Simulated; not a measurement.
GaAs (zinc blende, F-43m), a = b = c = 5.659 Å, α = β = γ = 90.00°; the cell used has 2 atoms.

This is the PBEsol-relaxed structure.

**Question.** All from DFT-PBEsol with PAW potentials, unless another level is named. Estimate the electronic dielectric constant ε∞ (DFPT).

**Answer.** 14.3.

**Question.** Next, the Born charges (a third of the trace)?

**Answer.** As -2.12, Ga +2.12 e.

The PBEsol relaxation kept the symmetry of its start. Spin–orbit coupling is left out wherever it is not named.

Potentials: the later of the program's two PAW sets.
